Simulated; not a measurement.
Input file of a DFT run on Ra2Ge with the program:

```yaml
crystal:
  lattice:
    - [0.0, 4.3026556518, 4.3026556518]
    - [4.3026556518, 0.0, 4.3026556518]
    - [4.3026556518, 4.3026556518, 0.0]
  atoms:
    - { symbol: Ra, position: [0.25, 0.25, 0.25] }
    - { symbol: Ra, position: [0.75, 0.75, 0.75] }
    - { symbol: Ge, position: [0.0, 0.0, 0.0] }
basis:
  ecutwfc: 600
  ecutrho_ratio: 5
kpoints:
  mp_grid: { grid: [4, 4, 4] }
hamiltonian:
  xc: pbesol
scf:
  occupations: { method: gaussian, width: 0.05 }
output:
  forces: true
  stress: true
  eigenvalues: true
```

Launched as:
```sh
dft run input.yaml --threads 4 --pin off --max-ram 4096MiB --backend cpu --events-out ev --progress --plain --runs-dir out
```

The cell came from substitution into a structure type; whether the compound takes it is for experiment to say.

Task: About how long does the run take on 4 threads of Arm Neoverse V1, with other jobs on the host, and how much memory does it need?

Result: About 2.1 s, with a peak of 0.85 GiB.

The output:

```
Pseudopotentials: kind: paw
Pseudopotential: Ra, paw, valence charge 20, recommended cutoff 540 eV (normal), Ra.paw
Pseudopotential: Ge, paw, valence charge 14, recommended cutoff 420 eV (normal), Ge.paw
Crystal: 3 atoms, lattice volume = 159.309 Å³
Basis set: ecut = 600 eV, 5209 PW (Γ), exchange–correlation on 120×120×120 points (8 copies of the dense FFT grid, shifted against one another)
Bands: 33, of which v1, the nominal top of the filled ones, is band 27 counted from 1 (26 counted from 0)
Symmetry: 48 space group operations
Space group: Fm-3m (ITA 225), of the structure as read, at distance tolerance 5.4e-5 Å
k-points: 8 of 64
Initial density: superposition of atomic densities (chi_scale 0.1, normalization cell, long waves kept (reshape's long-wave potential 0.00 eV rms))
Initial wavefunctions: pseudopotential atomic-orbital guess
Functional: x = pbesol(κ = 0.804, μ = 0.12346), c = pbesol(β = 0.046)
```

SCF trace (energy estimate counted from the last row):
| iteration | ΔE (eV) | density residual (eV) |
| --- | --- | --- |
| 1 | -1.276 | 3.35e0 |
| 2 | -0.765 | 1.22e0 |
| 3 | -0.013 | 8.01e-2 |
| 4 | 9.5e-04 | 9.19e-3 |
| 5 | 2.5e-05 | 5.91e-4 |
| 6 | -5.0e-05 | 2.50e-5 |
| 7 | 1.0e-06 | 2.67e-6 |
| 8 | 0.000 | 1.05e-7 |
| 9 | 0.000 | 3.63e-9 |

```
SCF 1 converged in 9 iterations: F = -34625.015717 eV  dr2 = 3.63e-9
SCF converged after 9 iterations
Free energy (F): -34625.015717 eV
E sigma→0 (E₀):  -34625.014805 eV
Entropy (-TS):   -0.001824 eV (-0.608 meV/atom)
Fermi energy:    7.260514 eV
--- Forces (eV/Å), atoms counted from 1 ---
  atom   1  Ra     0.00000000     0.00000000     0.00000000
  atom   2  Ra     0.00000000     0.00000000     0.00000000
  atom   3  Ge     0.00000000     0.00000000     0.00000000
--- Stress (GPa, compression-positive) ---
       -2.621164       0.000000       0.000000
        0.000000      -2.621164       0.000000
        0.000000       0.000000      -2.621164
  P = ⅓ Tr σ = -2.6212 GPa (-26.212 kbar)
```

In short (PBEsol): pressure -2.6 GPa, gap on the mesh zero (metallic).

Absolute energies hang on the potentials; compare differences alone.

For elements this heavy, spin–orbit coupling would shift levels and gaps; it isn't included here. The k-mesh is coarse, so small energy differences aren't converged.
